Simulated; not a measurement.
AgSbTe$_{2}$:
```cif
data_Ag3Sb3Te6
_chemical_formula_sum 'Ag3 Sb3 Te6'
_space_group_name_H-M_alt 'R-3m :H'
_space_group_IT_number 166
_space_group_name_Hall '-R 3 2"'
_cell_length_a 4.35419
_cell_length_b 4.35419
_cell_length_c 20.93730
_cell_angle_alpha 90.000
_cell_angle_beta 90.000
_cell_angle_gamma 120.000
loop_
_atom_site_label
_atom_site_type_symbol
_atom_site_symmetry_multiplicity
_atom_site_Wyckoff_symbol
_atom_site_fract_x
_atom_site_fract_y
_atom_site_fract_z
_atom_site_occupancy
Ag1 Ag 3 b 0.00000 0.00000 0.50000 1
Sb1 Sb 3 a 0.00000 0.00000 0.00000 1
Te1 Te 6 c 0.00000 0.00000 0.24576 1
```
(The calculation used a cell of 4 atoms; values per cell refer to that cell.)

Relaxed at zero pressure with PBE in a plane-wave PAW code.

Task: The volume is raised by 6 % and shape and atoms relax at that volume. What pressure results, and how do the axes share the change?

Result: -2.4 GPa; a 1.9 %, b 1.9 %, c 2.1 %; the energy rises by 14 meV/atom.

Task: Give the new structure.

Result: 
Space group R-3m, hexagonal axes (No. 166); a = b = 4.437 Å, c = 21.377 Å, α = β = 90.00°, γ = 120.00°

```csv
atom,site,symmetry,x,y,z
Ag,3b,-3m,0.0000,0.0000,0.5000
Sb,3a,-3m,0.0000,0.0000,0.0000
Te,6c,3m,0.0000,0.0000,0.2472
```

The phase is kept; no other phase was compared at this pressure.

The workflow started from a Materials Project entry (that database holds measured and hypothetical structures alike); the Crystallography Open Database files this formula in space group No. 166, but the cells were not matched. Whether it is the stable phase at ambient conditions was not checked. The cell was relaxed with PBE under the symmetry of its start; whether a distortion lowers the energy is not shown. The run is not spin-polarised. Spin–orbit coupling is left out wherever it is not named.

Potentials: the later of the program's two PAW sets.
